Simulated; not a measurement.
Data:

TiAl:
```xyz
2
Lattice="2.8493 0.0000 0.0000 -1.4247 2.4676 0.0000 0.0000 0.0000 4.6165" Properties=species:S:1:pos:R:3 pbc="T T T"
Ti     0.0000     0.0000     0.0000
Al     0.0000     1.6450     2.3082
```

This is the PBEsol-relaxed structure.

### Question
All from the unnamed program at the PBEsol level (PAW), unless another level is named. Estimate the density of states at the Fermi level.

### Answer
1.4 states/eV per atom (mean over ±0.08 eV).

### Question
Next, the formation energy from the elements (no fitted shifts)?

### Answer
-0.24 eV/atom.

Space group P-6m2. The workflow started from a Materials Project entry (that database holds measured and hypothetical structures alike); the Crystallography Open Database copy checked does not list it. With Ti and Al taken as one species the cell has the higher symmetry P6_3/mmc, so it may be an ordered model of a mixed-site phase. It is not the phase usual at ambient conditions (space group No. 123). Symmetry was held in the PBEsol relaxation; its stability against distortions is not shown here. The run is not spin-polarised. The references are the lowest solids computed at this level, not always the standard phases.

Potentials: the earlier of the program's two PAW sets. The files were generated under PBE; for other functionals the program regenerates the frozen cores, and for LDA and PBEsol the local potential too.
